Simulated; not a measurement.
A geometry of ScF3 away from equilibrium: step 2 of the relaxation of a generated cell, ScF3 built in the AFLOW prototype AB3_hR8_148_c_f (D0_5, as in BiI3). Method: PBEsol (plane waves to 420 eV, PAW, scalar-relativistic). Γ-centred k-mesh 5×5×5 on the run's cell (coarser than for final values), Fermi–Dirac smearing 0.05 eV. The plane waves were selected for a different cell earlier on the path.

```yaml
crystal:
  lattice:
    - [2.72637, 1.57407, 4.82370]
    - [-2.72637, 1.57407, 4.82370]
    - [0.00000, -3.14814, 4.82370]
  atoms:
    - { symbol: Sc, position: [0.33308, 0.33308, 0.33308] }
    - { symbol: Sc, position: [0.66692, 0.66692, 0.66692] }
    - { symbol: F, position: [0.07758, 0.72521, 0.42831] }
    - { symbol: F, position: [0.42831, 0.07758, 0.72521] }
    - { symbol: F, position: [0.72521, 0.42831, 0.07758] }
    - { symbol: F, position: [0.92242, 0.27479, 0.57169] }
    - { symbol: F, position: [0.57169, 0.92242, 0.27479] }
    - { symbol: F, position: [0.27479, 0.57169, 0.92242] }
```

Problem. Give the Cartesian forces on all atoms (eV/Å).

Solution. 
| atom | Fx | Fy | Fz |
|---|---|---|---|
| Sc1 | 0.00 | 0.00 | -0.07 |
| Sc2 | 0.00 | 0.00 | 0.07 |
| F3 | 0.50 | -0.84 | -1.19 |
| F4 | 0.48 | 0.85 | -1.19 |
| F5 | -0.98 | -0.01 | -1.19 |
| F6 | -0.50 | 0.84 | 1.19 |
| F7 | -0.48 | -0.85 | 1.19 |
| F8 | 0.98 | 0.01 | 1.19 |

The path ends in R-3 (No. 148) (AFLOW prototype AB3_hR8_148_c_f (D0_5, as in BiI3)). No spin polarisation in the result. Without a van der Waals term the distances between weakly bound units are poorly fixed.

The run could not lose the symmetry of its start, so the end can be a saddle point.

The end of the path is a generated cell of ScF3: the first start was made by placing the elements on the sites of a structure type, and the end was not matched to a known phase here, so it may be hypothetical.
